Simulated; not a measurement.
# Two-dimensional GaInMgO$_{4}$, first-principles data

GaInMgO$_{4}$:
```yaml
crystal:
  lattice:
    - [3.27381, 0.00000, 0.00000]
    - [-1.63691, 2.83521, 0.00000]
    - [0.00000, 0.00000, 40.00000]
  atoms:
    - { symbol: O, position: [0.00000, 0.00000, 0.58433] }
    - { symbol: Ga, position: [0.33333, 0.66667, 0.42850] }
    - { symbol: O, position: [0.33333, 0.66667, 0.47366] }
    - { symbol: Mg, position: [0.66667, 0.33333, 0.58108] }
    - { symbol: O, position: [0.66667, 0.33333, 0.52754] }
    - { symbol: In, position: [0.00000, 0.00000, 0.50642] }
    - { symbol: O, position: [0.00000, 0.00000, 0.41567] }
```
Free-standing layer in the xy plane with vacuum along z and no interaction between images.

Method: r²SCAN+D4 (plane waves, PAW). Lattice and atoms are relaxed at this level; other levels are named.

**Structure**

```
Quantity                                    Result
-------------------------------------  -----------
In-plane lattice                       a = 3.274 Å
Distance between the outermost nuclei       6.75 Å
```

**Electronic structure**

```
Item                                                                                         Result
-----------------------------------------  --------------------------------------------------------
Electronic character                                                                       metallic
Work function                              6.51 from the upper, 4.01 eV from the lower vacuum level
Step of the vacuum level across the layer                                                   2.50 eV
```

**Charges**

```
Property                                                  Value
-------------  ------------------------------------------------
Bader charges  O -1.60 to -1.30, Ga +1.84, Mg +1.74, In +1.96 e
```

Space group P3m1 (InGaZnO4 single slab-type). The layer was typed in or built on a layer type; whether it exists free-standing was not checked. The r²SCAN+D4 relaxation kept the symmetry of its start; its stability against distortions is not shown here.

Potentials: the later of the program's two PAW sets.
